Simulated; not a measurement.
# TiO2 (anatase): scan of one atom of the cell

TiO2 (anatase)

```xyz
6
Lattice="-1.8849 1.8849 4.7759 1.8849 -1.8849 4.7759 1.8849 1.8849 -4.7759" Properties=species:S:1:pos:R:3 pbc="T T T"
Ti     0.0000     0.0000     4.7759
Ti     1.8849     0.0000     2.3879
O      0.0000     0.0000     2.7936
O      1.8849     0.0000     0.4057
O      1.8849     0.0000     4.3702
O      0.0000     0.0000     6.7581
```

In this cell atom 6 (O, nearest neighbour Ti at 1.928 Å; its periodic images, 3.77 Å or more away, move with it) is moved by s along Cartesian [110], unit vector (0.707, 0.707, 0.000); all other atoms and the cell stay fixed.

All values below come from PBEsol (plane waves to 420 eV, PAW, scalar-relativistic). k mesh 10×10×10 (Γ-centred), Fermi-Dirac smearing 0.05 eV. Energies are smeared free energies. Compression counts positive. Left out: 4 of 11 points, with atoms too close for the PAW data. F∥ is the force on the atom along that direction. F⊥ is the part of the force across the line. TiO2 is run without spin polarisation. TiO2 was relaxed with its symmetry unable to fall. ΔE is measured from the undisplaced structure.

```csv
s (Å),ΔE (meV/cell),P (GPa),F∥ (eV/Å),|F⊥| (eV/Å)
-0.348,590,4.17,3.614,2.717
-0.232,252,1.85,2.251,1.541
-0.116,61,0.46,1.067,0.686
0.000,0,0.00,0.000,0.000
0.116,61,0.46,-1.067,0.686
0.232,252,1.85,-2.251,1.541
0.348,590,4.17,-3.614,2.717
```

Read from the data:

Energy at s = 0.348 Å: 590 meV/cell
Force along the line at s = -0.348 Å: 3.61 eV/Å
Symmetry of the curve: even: the same for both signs
Shape of the curve: a single well with its minimum at or next to zero displacement
Force constant k = d²E/ds² at s = 0 (finite differences): 9.03 eV/Å²
Harmonic estimate at the end of the scan: ½ks² = 547 meV/cell against the computed 590 meV/cell, so the well is stiffer than harmonic there

(A displaced cell: forces are minus the slopes of the energy, force constants its curvatures, and phonons follow from these.)
